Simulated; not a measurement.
Input file for the program:

Input:
```yaml
crystal:
  lattice:
    - [0.0, 2.9929441157, 2.9929441157]
    - [2.9929441157, 0.0, 2.9929441157]
    - [2.9929441157, 2.9929441157, 0.0]
  atoms:
    - { symbol: Ag, position: [0.0, 0.0, 0.0] }
    - { symbol: I, position: [0.5, 0.5, 0.5] }
kpoints:
  mp_grid: { grid: [8, 8, 8] }
basis: { xc_grid: 2 }
hamiltonian:
  xc: pbesol
  pseudopotentials: { kind: paw }
scf:
  occupations: { method: gaussian, width: 0.01 }
relax:
  f_tol: 0.002
  max_steps: 60
  cell: { stress_tol: 0.008 }
output: { eigenvalues: true }
```

Output (shortened):

```
Pseudopotential: Ag, paw, valence charge 19
Pseudopotential: I, paw, valence charge 17
Functional definition: PBEsol
Crystal: 2 atoms, lattice volume = 53.620 Å³
Basis set: ecut = 420 eV, 1067 PW (Γ), exchange–correlation on 60×60×60 points (8 copies of the dense FFT grid, shifted against one another)
Bands: 22, of which v1, the nominal top of the filled ones, is band 18 counted from 1 (17 counted from 0)
Symmetry: 48 space group operations
Space group: Fm-3m (ITA 225), of the structure as read, at distance tolerance 3.8e-5 Å
k-points: 29 of 512
SCF iter   1: F=—  HF=-14954.825849 eV  |F-HF|=—  |Δ(HF+E_count)|=         —  Δρ=5.57e-3  dr2=1.69e-2  ethr=1.77e-3  ⟨swp⟩=6.2  Hψ=3069  notcnv=0
preconditioner: auto → none
SCF iter   2: F=—  HF=-14954.820402 eV  |F-HF|=—  |Δ(HF+E_count)|=   5.45e-3  Δρ=2.33e-3  dr2=2.16e-3  ethr=4.70e-5  ⟨swp⟩=2.9  Hψ=1561  notcnv=0
SCF iter   3: F=—  HF=-14954.819885 eV  |F-HF|=—  |Δ(HF+E_count)|=   5.18e-4  Δρ=7.98e-4  dr2=2.54e-4  ethr=6.00e-6  ⟨swp⟩=2.9  Hψ=1328  notcnv=0
SCF iter   4: F=—  HF=-14954.819870 eV  |F-HF|=—  |Δ(HF+E_count)|=   1.44e-5  Δρ=3.34e-4  dr2=2.91e-5  ethr=7.06e-7  ⟨swp⟩=2.0  Hψ=793  notcnv=0
SCF iter   5: F=—  HF=-14954.819882 eV  |F-HF|=—  |Δ(HF+E_count)|=   1.18e-5  Δρ=3.90e-5  dr2=4.21e-7  ethr=8.09e-8  ⟨swp⟩=2.3  Hψ=927  notcnv=0
SCF iter   6: F=-14954.819882 eV  HF=-14954.819882 eV  |F-HF|=2.11e-9  |Δ(HF+E_count)|=   3.10e-7  Δρ=4.73e-6  dr2=9.06e-9  ethr=2.78e-10  ⟨swp⟩=6.2  Hψ=2876  notcnv=0
SCF 1 converged in 6 iterations: F = -14954.819882 eV  dr2 = 9.06e-9
relax step   1: F+E_penalty+E_count = -14954.81988222 eV  Δ(F+E_penalty+E_count) = +0.000e0 eV  max|allowed force component| = 0.0 eV/Å  Δτ_max = 0.0000 Å  P = -0.012 GPa  Ω = 53.620 Å³  (6 SCF iters, dr2 threshold 1.00e-7 eV, accepted)
Crystal: 2 atoms, lattice volume = 53.602 Å³
iter 1 solved again at ethr=9.08e-11 eV; its pass at ethr=3.10e-3 eV (dr2=3.27e-8 eV) is discarded
SCF iter   1: F=—  HF=-14954.819886 eV  |F-HF|=—  |Δ(HF+E_count)|=         —  Δρ=8.89e-6  dr2=5.09e-8  ethr=9.08e-11  ⟨swp⟩=3.0  Hψ=4008  notcnv=0
preconditioner: auto → none
SCF iter   2: F=—  HF=-14954.819886 eV  |F-HF|=—  |Δ(HF+E_count)|=   1.73e-7  Δρ=2.83e-6  dr2=2.00e-9  ethr=9.08e-11  ⟨swp⟩=2.0  Hψ=1044  notcnv=0
SCF iter   3: F=—  HF=-14954.819886 eV  |F-HF|=—  |Δ(HF+E_count)|=  7.29e-10  Δρ=1.23e-6  dr2=4.00e-10  ethr=1.00e-12  ⟨swp⟩=4.6  Hψ=2325  notcnv=0
SCF iter   4: F=-14954.819886 eV  HF=-14954.819886 eV  |F-HF|=3.64e-12  |Δ(HF+E_count)|=  2.67e-10  Δρ=1.32e-7  dr2=8.65e-12  ethr=1.00e-12  ⟨swp⟩=4.0  Hψ=2057  notcnv=0
SCF 2 converged in 4 iterations: F = -14954.819886 eV  dr2 = 8.65e-12
relax step   2: F+E_penalty+E_count = -14954.81988620 eV  Δ(F+E_penalty+E_count) = -3.981e-6 eV  max|allowed force component| = 0.0 eV/Å  Δτ_max = 0.0000 Å  P = +0.004 GPa  Ω = 53.602 Å³  energy of the carried Pulay correction = +3.531e-6 eV  (4 SCF iters, …
Crystal: 2 atoms, lattice volume = 53.602 Å³
iter 1 solved again at ethr=6.68e-8 eV; its pass at ethr=3.10e-3 eV (dr2=2.40e-5 eV) is discarded
SCF iter   1: F=—  HF=-14954.819880 eV  |F-HF|=—  |Δ(HF+E_count)|=         —  Δρ=1.17e-6  dr2=2.53e-10  ethr=6.68e-8  ⟨swp⟩=3.1  Hψ=4789  notcnv=0
preconditioner: auto → none
SCF iter   2: F=—  HF=-14954.819881 eV  |F-HF|=—  |Δ(HF+E_count)|=   9.03e-7  Δρ=6.86e-7  dr2=1.15e-10  ethr=7.03e-13 (applied; sched 1.00e-12)  ⟨swp⟩=3.8  Hψ=1750  notcnv=0
SCF iter   3: F=—  HF=-14954.819881 eV  |F-HF|=—  |Δ(HF+E_count)|=  1.09e-11  Δρ=3.78e-7  dr2=2.18e-11  ethr=3.18e-13 (applied; sched 1.00e-12)  ⟨swp⟩=2.5  Hψ=1057  notcnv=0
SCF iter   4: F=—  HF=-14954.819881 eV  |F-HF|=—  |Δ(HF+E_count)|=  1.09e-11  Δρ=1.96e-7  dr2=8.34e-12  ethr=6.06e-14 (applied; sched 1.00e-12)  ⟨swp⟩=2.3  Hψ=1056  notcnv=0
SCF iter   5: F=-14954.819881 eV  HF=-14954.819881 eV  |F-HF|=3.64e-12  |Δ(HF+E_count)|=  7.28e-12  Δρ=2.17e-8  dr2=3.10e-13  ethr=1.00e-12  ⟨swp⟩=4.4  Hψ=3043  notcnv=0
SCF 3 converged in 5 iterations: F = -14954.819881 eV  dr2 = 3.10e-13
relax step   3: F+E_penalty+E_count = -14954.81988121 eV  Δ(F+E_penalty+E_count) = +4.994e-6 eV  max|allowed force component| = 0.0 eV/Å  Δτ_max = 0.0000 Å  P = +0.004 GPa  Ω = 53.602 Å³  stress off target by 3.68e-3 GPa  SCF on the basis re-selected at this …
basis re-selected at this cell: Δ(F+E_penalty+E_count) = +4.994e-6 eV, ΔP = +0.000 GPa vs the last step
the relaxation is at rest under the 48 symmetry operations that the run kept from its start: a minimum is not shown …
SCF converged after 5 iterations
Stability not checked: this state was not tested for a lower state beside it, because too few of the mixer's solves of this state at the end of the SCF gave a …
Free energy (F): -14954.819881 eV
Harris-Foulkes:  -14954.819881 eV  (|F-HF|=3.64e-12)
Internal energy: -14954.819881 eV  (E = F + TS)
E sigma→0 (E₀):  -14954.819881 eV
Fermi energy:    10.489755 eV
--- Per-component energies (eV) ---
  E_band       = -662.583325
  E_kinetic    = 717.709279
  E_local      = -4526.044242  (includes V_loc(G=0)·N_el)
  E_nonlocal   = -3.350358
  E_hartree    = 2171.179532
  E_xc         = -309.539258
  E_vxc        = -361.062021  (∫ρ·V_xc dr)
  E_paw        = -8573.758852  (= ΣΔE_a)
  E_vpaw       = -832.195382  (= ΣTr[D̂ρ^β])
  E_aug_tail   = 0.000342  (compensation charges beyond the density's cutoff)
  E_ewald      = -4431.751206
  E_core_change = 0.734881  (= ΣΔE_core)
  E_smearing   =  0.000000  (= −TS)
  E_closure    = 0.000000  (closes the sum)
  Σ components = -14954.819881   (vs F -14954.819881, Δ=0.00e0)
  [band-id]    e_kinetic+e_local+e_nonlocal+2·e_hartree+e_vxc+e_vpaw+e_augmentation_tail = -662.583319   (vs E_band -662.583325, Δ=6.09e-6)
--- Forces (eV/Å), atoms counted from 1 ---
  atom   1  Ag     0.00000000     0.00000000     0.00000000
  atom   2  I      0.00000000     0.00000000     0.00000000
  max |Σ_I F_I| component: 0.0 eV/Å
--- Stress (GPa, compression-positive) ---
        0.003677       0.000000       0.000000
        0.000000       0.003677       0.000000
        0.000000       0.000000       0.003677
  P = ⅓ Tr σ = 0.0037 GPa (0.037 kbar)
--- Band table (eV; the first three rows and the last of 29) ---
  k-point 0: bands = ["-80.4524", "-43.9948", "-43.9948", "-43.9948", "-34.6796", "-34.6796", "-34.6777", "-34.6777", "-34.6777", "-3.1264", "6.7640", "6.7640", "6.8121", "6.8121", "6.8121", "8.7603", "8.7603", "8.7603", "11.2372", "18.3808", "18.3808", "18.3808"]
  k-point 1: bands = ["-80.4524", "-43.9949", "-43.9948", "-43.9948", "-34.6795", "-34.6795", "-34.6777", "-34.6776", "-34.6776", "-3.0357", "6.5554", "6.5554", "6.6696", "6.8437", "6.8437", "8.0143", "9.0384", "9.0384", "12.1692", "17.1831", "18.0204", "18.0204"]
  k-point 2: bands = ["-80.4524", "-43.9952", "-43.9949", "-43.9949", "-34.6794", "-34.6794", "-34.6776", "-34.6775", "-34.6775", "-2.7993", "5.9213", "6.1728", "6.1728", "6.9331", "6.9331", "7.4600", "9.5942", "9.5942", "13.3324", "16.2911", "16.7799", "16.7799"]
  k-point 28: bands = ["-80.4524", "-43.9954", "-43.9954", "-43.9952", "-34.6796", "-34.6792", "-34.6774", "-34.6774", "-34.6769", "-2.3015", "5.7631", "6.0496", "6.0496", "7.1653", "7.2785", "7.4567", "7.4567", "8.0718", "13.4295", "16.1234", "17.1687", "17.1687"]
--- Relaxed structure (2 steps of the walk, 2 accepted, 1 SCFs on fresh bases) ---
  F+E_penalty+E_count = -14954.81988121 eV   max|allowed force component| = 0.0 eV/Å   (the final SCF, on the basis selected at the relaxed cell)
  cell:  # Å, volume = 53.6023 Å³
    - [0.0, 2.9926168932379857, 2.9926168932379857]
    - [2.9926168932379857, 0.0, 2.9926168932379857]
    - [2.9926168932379857, 2.9926168932379857, 0.0]
  atoms:
    - { symbol: Ag, position: [0.0, -2.773254398899373e-54, 0.0] }
    - { symbol: I, position: [0.5, 0.5, 0.5] }
```

Cost: around 5 core-seconds (rough) on shared cores.

This is a known high-pressure phase of the composition, computed here at zero pressure and temperature. The PBEsol relaxation kept the symmetry of its start; its stability against distortions is not shown here. No spin polarisation was allowed. Spin–orbit coupling is left out wherever it is not named.

Potentials: the later of the program's two PAW sets.

The program is a plane-wave DFT code.
